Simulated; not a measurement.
**Al3N2: balancing the decomposition**

The calculation used DFT PBE, scalar-relativistic, plane waves, PAW. Settings: cutoff 420 eV, Γ-centred meshes spaced at most about 0.3 Å⁻¹, and about 0.25 Å⁻¹ or finer for metals (2π included), Gaussian smearing. No spin polarisation.

Formation energies are uncorrected and refer to the elements' standard structures at the same level (N₂ as a molecule).

Temperature and zero-point effects are left out. In Al3N2 I4/mmm an odd number of electrons in the primitive cell allows no gap without spin; a larger cell or a magnetic state could open one.

A trial structure of Al3N2 (reached from: Nb3Au2 type (I4/mmm); relaxed: space group I4/mmm (No. 139), a = 2.819 Å, c = 13.641 Å) has a formation energy of -0.619 eV/atom. At its composition the lowest mixture among the elements and 1 reference phase computed alike (others may be missing) consists of these:

```json
{"phase": "Al (solid)", "source": "element", "ΔE_f (eV/atom)": "0.000"}
{"phase": "AlN (P6_3mc)", "source": "COD", "ΔE_f (eV/atom)": "-1.368"}
```

**Question.** Write the balanced decomposition and find its energy per atom, per formula unit and per mole of formula units.

**Answer.** Balancing Al and N gives Al3N2 → Al + 2 AlN. The left side holds 5 atoms, and the products take 1/5 (Al) and 4/5 (AlN) of them. The mixture therefore lies at 1/5 × (0.000) + 4/5 × (-1.368) = -1.094 eV/atom. The reaction energy is -1.094 − (-0.619) = -0.475 eV/atom. Times 5 atoms that is -2.375 eV per Al3N2, and times 96.485 it is -229 kJ per mole of Al3N2. Decomposition is downhill, so the trial structure is unstable against this mixture.
